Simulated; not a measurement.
Here is the system:

AlN:
```
AlN
1.0
    0.00000     2.01765     2.01765
    2.01765     0.00000     2.01765
    2.01765     2.01765     0.00000
Al N
1 1
Direct
  0.50000   0.50000   0.50000
  0.00000   0.00000   0.00000
```

This is the PBE+D3(BJ)-relaxed structure.

### Question
All from DFT-PBE+D3(BJ) with PAW potentials, unless another level is named. Estimate the formation energy from the elements (no fitted shifts).

### Answer
-1336 meV/atom.

### Question
Next, the electron effective mass?

### Answer
0.34, 0.34, 0.58 mₑ (principal values).

### Question
Next, the smallest direct gap on the standard path?

### Answer
5.75 eV.

### Question
What about the weight of the conduction-edge state by species (Voronoi cells)?

### Answer
Al 70 %, N 30 %.

Space group Fm-3m (rock salt). This is a known high-pressure phase of the composition, computed here at zero pressure and temperature. The cell was relaxed with PBE+D3(BJ) under the symmetry of its start; whether a distortion lowers the energy is not shown. The volume moved by -38 % from the start of the relaxation. The references are the lowest solids computed at this level, not always the standard phases (solids in place of the gases).

Potentials: the later of the program's two PAW sets.
